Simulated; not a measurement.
**Question.** Each is relaxed and computed with an electronic-structure code at the PBEsol level (PAW). Which is the only metal?
(A) TiSi, Cmmm (Ti on 2b, Si on 2d)
(B) BaTiO3, P4mm (Ti on 1b, Ba on 1a, O on 1b, O on 2c)
(C) SiO2, P4_12_12 (Si on 4a, O on 8b)
(D) Ta2O5, Cmmm (Ta on 4i, O on 4j, O on 4i, O on 2a)

**Answer.** A, TiSi, Cmmm (Ti on 2b, Si on 2d). TiSi: metal; SiO2: gap 5.57 eV (direct); BaTiO3: gap 1.85 eV (indirect); Ta2O5: gap 2.16 eV (indirect). Standing as an ambient phase not checked: TiSi, Cmmm (Ti on 2b, Si on 2d); Ta2O5, Cmmm (Ta on 4i, O on 4j, O on 4i, O on 2a). All cells were relaxed under the symmetry of their starts (and spin orders); stability against distortions was not tested throughout. Rows with no word on spin ran without spin polarisation. Scalar-relativistic: spin–orbit coupling is off unless named, which matters more the heavier the elements.

Potentials: the later of the program's two PAW sets.
